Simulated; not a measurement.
Data sheet: TaGa3 (DFT)

TaGa3:
```cif
data_Ga3Ta
_chemical_formula_sum 'Ga3 Ta1'
_space_group_name_H-M_alt 'Pm-3m'
_space_group_IT_number 221
_space_group_name_Hall '-P 4 2 3'
_cell_length_a 3.97663
_cell_length_b 3.97663
_cell_length_c 3.97663
_cell_angle_alpha 90.000
_cell_angle_beta 90.000
_cell_angle_gamma 90.000
loop_
_atom_site_label
_atom_site_type_symbol
_atom_site_symmetry_multiplicity
_atom_site_Wyckoff_symbol
_atom_site_fract_x
_atom_site_fract_y
_atom_site_fract_z
_atom_site_occupancy
Ga1 Ga 3 c 0.00000 0.50000 0.50000 1
Ta1 Ta 1 a 0.00000 0.00000 0.00000 1
```

Space group Pm-3m (No. 221), Cu3Au type; conventional cell a = b = c = 3.9766 Å, α = β = γ = 90.00°.

Method: the unnamed program at the PBEsol level (PAW). Structure relaxed to zero pressure with the same functional. Other levels are named where they apply.

**Cell and energy**

| Property | Result |
|---|---|
| Volume per atom | 15.72 Å³ |
| Density | 10.30 g/cm³ |
| Formation energy from the elements (no fitted shifts) | -2.7 kJ/mol of atoms |

**Electronic structure**

| Item | Result |
|---|---|
| Electronic character | metallic (no gap) |
| Density of states at the Fermi level | 0.66 states/eV per atom (mean over ±0.08 eV) |
| Gap with spin–orbit coupling | none (metallic) |

**Mechanics**

| Quantity | Value |
|---|---|
| Bulk modulus (Birch–Murnaghan fit) | 126 GPa |
| Pressure derivative B′ | 4.5 |
| Elastic constants (relaxed ions, GPa) | C11 = 117, C12 = 132, C44 = 40.2 |
| Mechanical stability | unstable (C has a negative eigenvalue) |

**Phonons**

| Quantity | Result |
|---|---|
| Highest zone-centre frequency | 205 cm^-1 |
| Zone-centre stability | no imaginary mode at Γ |

A made-up cell: these elements were put on the sites of a structure type; neither database checked (COD, Materials Project) lists it. COD files the formula under space group No. 139, so this cell is another polymorph or a model. Whether it is the stable phase at ambient conditions was not checked. The PBEsol relaxation kept the symmetry of its start. No spin polarisation was allowed. As this level gives no gap, shear constants depend on the k-mesh and smearing (Fermi–Dirac, 0.1 eV here). As this level gives no gap, phonon frequencies hold no LO–TO term and depend on the k-mesh and smearing (Fermi–Dirac, 0.1 eV here). The references are the lowest solids computed at this level, not always the standard phases. Scalar-relativistic: spin–orbit coupling is off unless named, which matters more the heavier the elements.

Potentials: the earlier of the program's two PAW sets. The files were generated under PBE; for other functionals the program regenerates the frozen cores, and for LDA and PBEsol the local potential too.
